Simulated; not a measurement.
In plane-wave PAW PBE, WS2 in the trigonal phase (R3m; W on 3a, S on 3a, S on 3a) relaxes to a = 3.188 Å, c = 22.427 Å. W has 6 nearest neighbours from 2.42 Å (trigonal prismatic); S on 3a has 3 nearest neighbours from 2.42 Å (trigonal pyramidal); S on 3a has 3 nearest neighbours from 2.42 Å (trigonal pyramidal). Against the elements it lies at -0.83 eV/atom, with no fitted shifts.

The Kohn–Sham gap is 1.64 eV (indirect). The hole mass is 0.87, 1.5, 1.5 mₑ (principal values).

The first step of the workflow began from a Materials Project structure, measured or hypothetical; the Crystallography Open Database files this formula in space group No. 160, but the cells were not matched. It is not the phase usual at ambient conditions (space group No. 194). Symmetry was held in the PBE relaxation; whether a distortion lowers the energy is not shown. The run is not spin-polarised. A crystal of weakly bound layers computed without a dispersion correction: the cell and the soft elastic constants depend strongly on that. The references are the lowest solids computed at this level, not always the standard phases. Spin–orbit coupling is left out wherever it is not named.

Potentials: the later of the program's two PAW sets.
